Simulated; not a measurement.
# Ca3BiN with phosphorus replacing Bi: gradients before and after relaxing the atoms

Start: a supercell of Ca3BiN (antiperovskite type, Pm-3m) built from a COD entry, with all atoms left at the host's positions.

```cif
data_Ca12Bi3PN4
_symmetry_space_group_name_H-M 'Im-3m'
_symmetry_Int_Tables_number 229
_cell_length_a 9.7768
_cell_length_b 9.7768
_cell_length_c 9.7768
_cell_angle_alpha 90.000
_cell_angle_beta 90.000
_cell_angle_gamma 90.000
loop_
_atom_site_label
_atom_site_type_symbol
_atom_site_symmetry_multiplicity
_atom_site_Wyckoff_symbol
_atom_site_fract_x
_atom_site_fract_y
_atom_site_fract_z
Ca Ca 24 h 0.0000 0.2500 0.2500
P P 2 a 0.0000 0.0000 0.0000
Bi Bi 6 b 0.0000 0.0000 0.5000
N N 8 c 0.2500 0.2500 0.2500
```

One atom of each set is listed; the run and its k-mesh use a cell of 20 atoms with edges of 8.47, 8.47, 8.47 Å.

Level of theory: DFT, PBE, plane waves and PAW, scalar-relativistic, 420 eV cutoff, Γ-centred 3×3×3 k-points, Fermi–Dirac smearing 0.01 eV.

The largest force at the start is 0.34 eV/Å. Relaxing the ions at fixed cell moves them by 0.040 Å at most (atom 4, Ca) and 0.031 Å rms.

```
site  moved (Å)                                                 first shell before                                       first shell after  V_zz before (10²¹ V/m²)  η before
  Ca      0.040  2 N at 2.44 Å, 1 P at 3.46 Å; also 8 Ca at 3.46 Å, 3 Bi at 3.46 Å  2 N at 2.44 Å, 1 P at 3.42 Å; also 8 Ca at 3.42–3.50 Å                    -8.93      0.03
   P      0.000                                                    12 Ca at 3.46 Å                                         12 Ca at 3.42 Å                     0.00         –
  Bi      0.000                                                    12 Ca at 3.46 Å                                    12 Ca at 3.46–3.50 Å                    -1.51      0.00
   N      0.000                                                     6 Ca at 2.44 Å                                          6 Ca at 2.44 Å                    -0.21      0.00
```

Problem. How do the gradients change?

Solution. 

```json
{"site": "Ca", "V_zz after": "-8.92", "η after": "0.05", "change of V_zz": "+0.01"}
{"site": "P", "V_zz after": "0.00", "η after": "–", "change of V_zz": "0.00"}
{"site": "Bi", "V_zz after": "1.38", "η after": "0.00", "change of V_zz": "+2.89"}
{"site": "N", "V_zz after": "-0.13", "η after": "0.00", "change of V_zz": "+0.08"}
```

The largest change of V_zz is on Bi, from -1.51 to 1.38. V_zz changes sign on Bi (same axis).

The defect repeats with the cell of 20 atoms, so it feels its images: sites between two images don't show the values beside a lone defect, and zeros or small values of η there can come from the images' arrangement. Ca carries a gradient in the pure host already, so the values there aren't the defect's effect alone. Spin–orbit coupling is left out, which by the program's warning shifts gradients at and beside heavy atoms such as Bi by some per cent, and by up to a factor of two. With a gap of 0.5 eV on this mesh, small gradients can still move by 0.1 × 10²¹ V/m² or more as the k-mesh gets denser.
Before: The neighbours have not yet relaxed around the defect (largest force 0.34 eV/Å), so a real crystal will differ.
After: The relaxation keeps the site symmetry m-3m of the start, so the impurity can't leave its site; a start off the site could end lower.

Run times: of two timed runs behind this (inputs of 20 atoms), the shorter took 46 s of wall time and the longer 98 s, on one thread of Arm Neoverse N1. Launch command: `dft run input.yaml --threads 1 --pin off --max-ram 2560MiB --backend cpu --events-out ev --progress --plain --runs-dir out`. The machines were shared, so the times are rough. The program was a development build.
